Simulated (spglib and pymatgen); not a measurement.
```cif
data_Ge3I6
_chemical_formula_sum 'Ge3 I6'
_space_group_name_H-M_alt 'P-3m1'
_space_group_IT_number 164
_space_group_name_Hall '-P 3 2"'
_cell_length_a 4.26313
_cell_length_b 4.26313
_cell_length_c 21.80162
_cell_angle_alpha 90.000
_cell_angle_beta 90.000
_cell_angle_gamma 120.000
loop_
_atom_site_label
_atom_site_type_symbol
_atom_site_symmetry_multiplicity
_atom_site_Wyckoff_symbol
_atom_site_fract_x
_atom_site_fract_y
_atom_site_fract_z
_atom_site_occupancy
Ge1 Ge 1 a 0.00000 0.00000 0.00000 1
Ge2 Ge 2 d 0.33333 0.66667 0.33156 1
I1 I 2 c 0.00000 0.00000 0.25156 1
I2 I 2 d 0.33333 0.66667 0.07984 1
I3 I 2 d 0.66667 0.33333 0.41148 1
```

### Question
Do the factor-group analysis of the Γ-point phonons.

### Answer
Point group -3m, 9 atoms in the primitive cell, 27 modes. Γ = 4A1g + 4Eg + 5A2u + 5Eu. Acoustic: A2u + Eu. IR active: 4A2u + 4Eu. Raman active: 4A1g + 4Eg. Silent: none. (Labels as in phonopy's character tables, standard setting.)

The structure is the DFT-relaxed one (GGA, GGA+U or r2SCAN) of Materials Project entry mp-27922. (spglib and pymatgen; tolerance 0.01 Å.)
